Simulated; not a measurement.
Consider the following.

Na$_{3}$SbSe$_{4}$:
```
Na3SbSe4
1.0
   -3.76223     3.76223     3.76223
    3.76223    -3.76223     3.76223
    3.76223     3.76223    -3.76223
Na Sb Se
3 1 4
Direct
  0.50000   0.00000   0.50000
  0.00000   0.50000   0.50000
  0.50000   0.50000   0.00000
  0.00000   0.00000   0.00000
  0.00000   0.00000   0.38085
  0.00000   0.38085   0.00000
  0.61915   0.61915   0.61915
  0.38085   0.00000   0.00000
```

This is the HSE06-relaxed structure.

Q: All from DFT-HSE06 with PAW potentials, unless another level is named. Predict the band gap.

A: 2.08 eV (direct).

Q: Predict the valence-band maximum.

A: at H.

Space group I-43m. The first step of the workflow began from a Materials Project structure, measured or hypothetical; the Crystallography Open Database files this formula in space group No. 217, but the cells were not matched. Whether it is the stable phase at ambient conditions was not checked. The HSE06 relaxation kept the symmetry of its start; its stability against distortions is not shown here. The hybrid was solved on a coarse mesh, the path and, where they were found, the r²SCAN edge points; its band edges are the extreme levels among these. Scalar-relativistic: spin–orbit coupling is off unless named, which matters more the heavier the elements.

Potentials: the later of the program's two PAW sets.
